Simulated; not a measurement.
Crystals of one space group, with the same sites and like axis ratios (Fm-3m), relaxed and computed with DFT-PBE with PAW potentials.

```tsv
crystal	a (Å)	ΔH_f (eV/atom)	B₀ by P(V) fit (GPa)	spin order and moments (μB)
V3Si	5.924	-0.30	189	ferrimagnetic; net 0.11 per atom; largest site about 0.3
Y3Si	7.399	-0.02	52.9	not spin-polarised
Zr3Si	6.823	-0.17	111	not spin-polarised
Nb3Si	6.450	-0.16	179	not spin-polarised
SiMo3	6.198	-0.06	239	not spin-polarised
SiRu3	6.015	0.05	262	not spin-polarised
Ta3Si	6.461	0.00	192	not spin-polarised
SiW3	6.243	0.18	264	not spin-polarised
```

Spin orders computed, not proven ground states: V3Si, Fm-3m (Si on 4a, V on 4b, V on 8c) ferrimagnetic. Constructed cells (a structure type filled with these elements, in neither database checked): V3Si, Fm-3m (Si on 4a, V on 4b, V on 8c); Y3Si, Fm-3m (Si on 4a, Y on 4b, Y on 8c); Zr3Si, Fm-3m (Si on 4a, Zr on 4b, Zr on 8c); Nb3Si, Fm-3m (Si on 4a, Nb on 4b, Nb on 8c); SiMo3, Fm-3m (Si on 4a, Mo on 4b, Mo on 8c); SiRu3, Fm-3m (Si on 4a, Ru on 4b, Ru on 8c); Ta3Si, Fm-3m (Si on 4a, Ta on 4b, Ta on 8c); SiW3, Fm-3m (Si on 4a, W on 4b, W on 8c). Unstable at this level: Y3Si, Fm-3m (Si on 4a, Y on 4b, Y on 8c). All cells were relaxed under the symmetry of their starts (and spin orders); stability against distortions was not tested throughout. Rows with no word on spin ran without spin polarisation. Scalar-relativistic: spin–orbit coupling is off unless named, which matters more the heavier the elements.

Potentials: the later of the program's two PAW sets.

Formation energies count from the lowest solids of the elements computed at the same level, not from gases.
